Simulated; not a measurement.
Input:

ZrB2:
```yaml
crystal:
  lattice:
    - [-1.71187, 1.71187, 3.13916]
    - [1.71187, -1.71187, 3.13916]
    - [1.71187, 1.71187, -3.13916]
  atoms:
    - { symbol: Zr, position: [0.00000, 0.00000, 0.00000] }
    - { symbol: B, position: [0.37581, 0.37581, 0.00000] }
    - { symbol: B, position: [0.62419, 0.62419, 0.00000] }
```

This is the PBEsol-relaxed structure.

### Question
All from the unnamed program at the PBEsol level (PAW), unless another level is named. Give the electronic character.

### Answer
metallic (no gap).

### Question
What about the density of states at the Fermi level?

### Answer
0.46 states/eV per atom (mean over ±0.08 eV).

### Question
And the gap with spin–orbit coupling?

### Answer
none (metallic).

Space group I4/mmm (MoSi2 or CaC2 type). The cell is a constructed one: a structure type filled with these elements; neither database checked (COD, Materials Project) lists it. It is not the phase usual at ambient conditions (space group No. 191). Symmetry was held in the PBEsol relaxation; of distortions, only those at the zone centre were tested. The run is not spin-polarised. Scalar-relativistic: spin–orbit coupling is off unless named, which matters more the heavier the elements.

Potentials: the earlier of the program's two PAW sets. The files were generated under PBE; for other functionals the program regenerates the frozen cores, and for LDA and PBEsol the local potential too.
